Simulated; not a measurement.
Polymorphs of Ca, each relaxed with PBEsol (plane waves, PAW):

A: body-centred tetragonal (I4/mmm)
a = b = 4.4264 Å, c = 4.1229 Å, α = β = γ = 90.00°

| atom | site | symmetry | x | y | z |
|---|---|---|---|---|---|
| Ca | 2b | 4/mmm | 0.0000 | 0.0000 | 0.5000 |

B: fcc (Cu type) (Fm-3m)
a = 5.455 Å, b = 5.455 Å, c = 5.455 Å, α = 90.00°, β = 90.00°, γ = 90.00°

```json
[
 {"atom": "Ca", "site": "4a", "symmetry": "m-3m", "x": "0.0000", "y": "0.0000", "z": "0.0000"}
]
```

Question: Put the candidates in order of energy per atom at 0 K, lowest first, for PBEsol.

Answer: B (+0 meV/atom), A (+14 meV/atom)

Not the usual ambient phase: A. All cells were relaxed under the symmetry of their starts (and spin orders); stability against distortions was not tested throughout.

Energies hold the estimated change up to a 700 eV cutoff; steps of a few meV lie near the error of the meshes.

Potentials: the later of the program's two PAW sets.
